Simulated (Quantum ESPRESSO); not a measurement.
```xyz
3
Lattice="1.8201 1.0508 6.0567 -1.8201 1.0508 6.0567 0.0000 -2.1017 6.0567" Properties=species:S:1:pos:R:3 pbc="T T T"
Mg     0.0000     0.0000     0.0000
Cl     0.0000     0.0000     4.7297
Cl     0.0000     0.0000    13.4404
```
The cell was made here from a computed Materials Project entry: Cl2 and its equivalents moved by 0.04 Å along (0.00, 0.00, 1.00), space group kept. The parent is MgCl2 in R-3m; whether this form has been observed was not checked. Stability against distortions was not tested.

A lattice sum over point charges, one formal value an element (Mg +2, Cl -1), with no Sternheimer factor, costs far less than a self-consistent run. Taken along the main axis of each site's self-consistent tensor, it gives:

```tsv
site	V along that axis, point charges (a.u.)
Mg (atom 1)	-0.021
Cl (atoms 2, 3)	-0.010
```

Task: How do the values of PBE PAW (JTH datasets; density from pw.x of a modified build of Quantum ESPRESSO, gradients reconstructed from it by a script) compare?

Result: 
```
site  Vzz, PAW (a.u.)  PAW over point charges
----  ---------------  ----------------------
Mg              0.050                    -2.3
Cl             -0.297                      30
```
Along that axis the sign differs on Mg.  Cores are frozen. Against all-electron runs on small test molecules, this scheme's |Vzz| missed by −3 to −9 % on Cl. Mg had no test against all-electron runs.
